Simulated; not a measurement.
W$_{2}$CF$_{2}$:
```
CELL_PARAMETERS angstrom
      2.85208     0.00000     0.00000
     -1.42604     2.46997     0.00000
      0.00000     0.00000    38.00000
ATOMIC_POSITIONS crystal
  F  0.33333 0.66667 0.42199
  W  0.66667 0.33333 0.46356
  C  0.00000 0.00000 0.50000
  W  0.33333 0.66667 0.53644
  F  0.66667 0.33333 0.57801
```
The layer is periodic in x and y and isolated along z.

Relaxed with PBE.

Q: Decompose the optical modes at Γ and say which are infrared and Raman allowed.

A: Point group -3m: 2A1g + 2A2u + 2Eg + 2Eu. Infrared: A2u, Eu. Raman: A1g, Eg.

Q: Assign frequencies (DFPT, the unnamed program at the PBE level (PAW)).

A: Eu 88i, Eg 80, Eg 104, A1g 152, A1g 439, A2u 446, Eu 522, A2u 698 cm⁻¹.

Space group P-3m1 (M2XT2 MXene (fcc sites)-type). The layer was typed in or built on a layer type; whether it exists free-standing was not checked. Symmetry was held in the PBE relaxation. At this level the flat layer is dynamically unstable (imaginary phonons). The run is not spin-polarised. No Hubbard U is applied. As this level gives no gap, phonon frequencies hold no LO–TO term and depend on the k-mesh and smearing (Fermi–Dirac, 0.1 eV here). Spin–orbit coupling is left out wherever it is not named.

Potentials: the later of the program's two PAW sets.
